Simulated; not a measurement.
Input file for the program:

Input:
```yaml
crystal:
  lattice:
    - [3.0832102381, 0.0, 0.0]
    - [0.0, 3.0832102381, 0.0]
    - [0.0, 0.0, 3.0832102381]
  atoms:
    - { symbol: K, position: [0.0, 0.0, 0.0] }
    - { symbol: F, position: [0.5, 0.5, 0.5] }
kpoints:
  mp_grid: { grid: [9, 9, 9] }
  band_path:
    path:
      - [[0.0, 0.0, 0.0], [0.0, 0.5, 0.0], [0.5, 0.5, 0.0], [0.0, 0.0, 0.0], [0.5, 0.5, 0.5], [0.0, 0.5, 0.0]]  # Γ-X-M-Γ-R-X
      - [[0.5, 0.5, 0.5], [0.5, 0.5, 0.0]]  # R-M
      - [VBM, CBM]
    npoints: 18
basis: { xc_grid: 2 }
hamiltonian:
  xc: lda
  pseudopotentials: { kind: paw }
scf:
  n_extra_bands: 8
  convergence: { dr2_threshold: 0.0000000001 }
  occupations: { method: fixed }
checkpoint: { write: static.run }
output:
  forces: true
  stress: true
  eigenvalues: true
  cutoff_correction: 700 eV
  dos:
    e_range: [-15.0, 12.0]
    de: 0.05
    nscf_kmesh: { grid: [14, 14, 14] }
    projected: { site_lists: { cell: [F, K] } }
```

Output (shortened):

```
Pseudopotential: K, paw, valence charge 9
Pseudopotential: F, paw, valence charge 7
Functional definition: SPW92
Crystal: 2 atoms, lattice volume = 29.310 Å³
Basis set: ecut = 420 eV, 587 PW (Γ), exchange–correlation on 48×48×48 points (8 copies of the dense FFT grid, shifted against one another)
Bands: 16, of which v1, the nominal top of the filled ones, is band 8 counted from 1 (7 counted from 0)
Symmetry: 48 space group operations
Space group: Pm-3m (ITA 221), of the structure as read, at distance tolerance 3.1e-5 Å
k-points: 35 of 729
SCF iter   1: F=—  HF=-2292.706138 eV  |F-HF|=—  |Δ(HF+E_count)|=         —  Δρ=2.02e-2  dr2=8.96e-2  ethr=1.77e-3  ⟨swp⟩=4.5  Hψ=2761  notcnv=0  defer=166
preconditioner: auto → none
SCF iter   2: F=—  HF=-2292.683783 eV  |F-HF|=—  |Δ(HF+E_count)|=   2.24e-2  Δρ=1.26e-2  dr2=2.33e-2  ethr=5.60e-4  ⟨swp⟩=2.0  Hψ=1138  notcnv=0  defer=195
SCF iter   3: F=—  HF=-2292.676908 eV  |F-HF|=—  |Δ(HF+E_count)|=   6.87e-3  Δρ=2.72e-3  dr2=1.19e-3  ethr=1.46e-4  ⟨swp⟩=2.0  Hψ=726  notcnv=0  defer=204
SCF iter   4: F=—  HF=-2292.676534 eV  |F-HF|=—  |Δ(HF+E_count)|=   3.74e-4  Δρ=5.93e-4  dr2=4.42e-5  ethr=7.41e-6  ⟨swp⟩=3.0  Hψ=801  notcnv=0  defer=205
SCF iter   5: F=—  HF=-2292.676521 eV  |F-HF|=—  |Δ(HF+E_count)|=   1.26e-5  Δρ=1.27e-4  dr2=3.74e-6  ethr=2.76e-7  ⟨swp⟩=2.0  Hψ=735  notcnv=0  defer=86
SCF iter   6: F=—  HF=-2292.676516 eV  |F-HF|=—  |Δ(HF+E_count)|=   5.54e-6  Δρ=1.90e-5  dr2=8.36e-8  ethr=2.34e-8  ⟨swp⟩=2.3  Hψ=637  notcnv=0  defer=75
SCF iter   7: F=—  HF=-2292.676518 eV  |F-HF|=—  |Δ(HF+E_count)|=   2.53e-6  Δρ=2.84e-6  dr2=1.77e-9  ethr=5.23e-10  ⟨swp⟩=2.4  Hψ=651  notcnv=0  defer=75
SCF iter   8: F=-2292.676518 eV  HF=-2292.676518 eV  |F-HF|=2.27e-12  |Δ(HF+E_count)|=  3.87e-10  Δρ=1.56e-7  dr2=4.38e-12  ethr=1.00e-12  ⟨swp⟩=9.9  Hψ=3277  notcnv=0
SCF 1 converged in 8 iterations: F = -2292.676518 eV  dr2 = 4.38e-12
NSCF: frozen V_eff on 20 k-points
NSCF: frozen V_eff on 20 k-points
NSCF: frozen V_eff on 20 k-points
NSCF: frozen V_eff on 19 k-points
NSCF: frozen V_eff on 8 k-points
NSCF: frozen V_eff on 8 k-points
NSCF: frozen V_eff on 8 k-points
NSCF: frozen V_eff on 8 k-points
NSCF: frozen V_eff on 3 k-points
NSCF: frozen V_eff on 129 k-points
NSCF: frozen V_eff on 120 k-points
SCF converged after 8 iterations
Free energy (F): -2292.676518 eV
Harris-Foulkes:  -2292.676518 eV  (|F-HF|=2.27e-12)
Internal energy: -2292.676518 eV  (E = F + TS)
E sigma→0 (E₀):  -2292.676518 eV
Estimated correction to a cutoff of 700 eV: -0.007832 eV
Fermi energy:    3.641495 eV
--- Per-component energies (eV) ---
  E_band       = -92.194958
  E_kinetic    = 461.097498
  E_local      = -930.212247  (includes V_loc(G=0)·N_el)
  E_nonlocal   = 91.136502
  E_hartree    = 324.923065
  E_xc         = -212.607745
  E_vxc        = -266.641625  (∫ρ·V_xc dr)
  E_paw        = -930.106841  (= ΣΔE_a)
  E_vpaw       = -97.423302  (= ΣTr[D̂ρ^β])
  E_aug_tail   = 0.002021  (compensation charges beyond the density's cutoff)
  E_ewald      = -1097.279523
  E_core_change = 0.370752  (= ΣΔE_core)
  E_smearing   =  0.000000  (= −TS)
  E_closure    =  0.000000  (closes the sum)
  Σ components = -2292.676518   (vs F -2292.676518, Δ=0.00e0)
  [band-id]    e_kinetic+e_local+e_nonlocal+2·e_hartree+e_vxc+e_vpaw+e_augmentation_tail = -92.195022   (vs E_band -92.194958, Δ=-6.38e-5)
--- Forces (eV/Å), atoms counted from 1 ---
  atom   1  K      0.00000000     0.00000000     0.00000000
  atom   2  F      0.00000000     0.00000000     0.00000000
  max |Σ_I F_I| component: 0.0 eV/Å
--- Stress (GPa, compression-positive) ---
        0.003307       0.000000       0.000000
        0.000000       0.003307       0.000000
        0.000000       0.000000       0.003307
  P = ⅓ Tr σ = 0.0033 GPa (0.033 kbar)
--- Band table (eV; the first three rows and the last of 35) ---
  k-point 0: bands = ["-22.5982", "-14.9828", "-5.5427", "-5.5427", "-5.5427", "3.6415", "3.6415", "3.6415", "10.8662", "11.9006", "11.9006", "18.3460", "18.3460", "18.3460", "26.5191", "26.5191"]
  k-point 1: bands = ["-22.5693", "-14.9965", "-5.6699", "-5.5197", "-5.5197", "3.4271", "3.6168", "3.6168", "11.2467", "12.0140", "12.2784", "18.1173", "18.1173", "18.3898", "25.2622", "25.4427"]
  k-point 2: bands = ["-22.4947", "-15.0342", "-5.9728", "-5.4607", "-5.4607", "2.9365", "3.5514", "3.5514", "12.1563", "12.3265", "13.3266", "17.6129", "17.6129", "18.5038", "23.5789", "23.8938"]
  k-point 34: bands = ["-21.9848", "-14.7726", "-6.4163", "-6.3950", "-6.3950", "2.2791", "2.2791", "2.3563", "14.5973", "14.7799", "14.7799", "19.0340", "19.0340", "19.9487", "21.6444", "21.6444"]
```

Cost: very roughly 6 core-seconds on shared cores.

The first step of the workflow began from a Materials Project structure, measured or hypothetical; the Crystallography Open Database copy checked does not list it. It is not the phase usual at ambient conditions (space group No. 225). The LDA relaxation kept the symmetry of its start; phonons on a q-mesh show no instability.

Potentials: the later of the program's two PAW sets.

The program is a plane-wave DFT code.
